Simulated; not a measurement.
TaAg in space group Pmma (No. 51; Ag on 2e, Ta on 2f), the unnamed program at the PBEsol level (PAW), all energies at zero smearing, with the estimated change up to a 700 eV cutoff added, with one set of potentials and settings (totals compare only within such a set). Cell of 4 atoms (2 Ag, 2 Ta): -34658.119 eV.

| element | reference phase | E (eV/atom) |
|---|---|---|
| Ag | P6_3/mmc, 4 atoms in the cell | -7522.3024 |
| Ta | Im-3m, 1 atoms in the cell | -9807.4091 |

Formation energy per atom, worked out: (-34658.119 − 2×(-7522.3024) − 2×(-9807.4091))/4 = 0.326 eV/atom (31 kJ per mol of atoms), at 0 K, without zero-point energy or fitted corrections.

The start of the workflow was typed in or built on a structure type; neither database checked (COD, Materials Project) lists it. Its standing as an ambient phase is unchecked. The PBEsol relaxation kept the symmetry of its start; phonons show weakly imaginary modes. No spin polarisation was allowed. Its formation energy is positive at this level, so the cell may be metastable or incomplete. The references are the lowest solids computed at this level, not always the standard phases. Spin–orbit coupling is left out wherever it is not named.

Potentials: the earlier of the program's two PAW sets. The files were generated under PBE; for other functionals the program regenerates the frozen cores, and for LDA and PBEsol the local potential too.
